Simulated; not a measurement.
MgO (rock salt, space group No. 225) under volume change, the unnamed program at the PBE level (PAW), scaled uniformly.

```json
[
 {"V (Å³/atom)": "8.755", "E − E(relaxed) (meV/atom)": "[?]", "P (GPa)": "[?]", "gap on the k-mesh (eV)": "[?]"},
 {"V (Å³/atom)": "9.044", "E − E(relaxed) (meV/atom)": "17.9", "P (GPa)": "10.48", "gap on the k-mesh (eV)": "5.06"},
 {"V (Å³/atom)": "9.332", "E − E(relaxed) (meV/atom)": "4.2", "P (GPa)": "4.84", "gap on the k-mesh (eV)": "4.75"},
 {"V (Å³/atom)": "9.621", "E − E(relaxed) (meV/atom)": "0.0", "P (GPa)": "0.01", "gap on the k-mesh (eV)": "4.46"},
 {"V (Å³/atom)": "9.909", "E − E(relaxed) (meV/atom)": "[?]", "P (GPa)": "[?]", "gap on the k-mesh (eV)": "[?]"},
 {"V (Å³/atom)": "10.198", "E − E(relaxed) (meV/atom)": "14.5", "P (GPa)": "-7.70", "gap on the k-mesh (eV)": "3.94"},
 {"V (Å³/atom)": "10.487", "E − E(relaxed) (meV/atom)": "31.2", "P (GPa)": "-10.76", "gap on the k-mesh (eV)": "3.70"}
]
```

Task: Fill in the missing entries.

Result: 
- 9.909, E − E(relaxed) (meV/atom): 3.8
- 9.909, P (GPa): -4.14
- 9.909, gap on the k-mesh (eV): 4.19
- 8.755, E − E(relaxed) (meV/atom): 42.6
- 8.755, P (GPa): 17.08
- 8.755, gap on the k-mesh (eV): 5.40

Task: What does a third-order Birch–Murnaghan fit give for V₀, B₀ and B′?

Result: V₀ = 9.62 Å³/atom, B₀ = 149 GPa, B′ = 4.1.

Task: How does the gap respond to pressure near equilibrium?

Result: dE_g/d ln V ≈ -9.3 eV, so dE_g/dP = −(dE_g/d ln V)/B₀ ≈ 63 meV/GPa (for the gap sampled on this mesh).

Space group Fm-3m (rock salt). Symmetry was held in the PBE relaxation.

Potentials: the later of the program's two PAW sets.
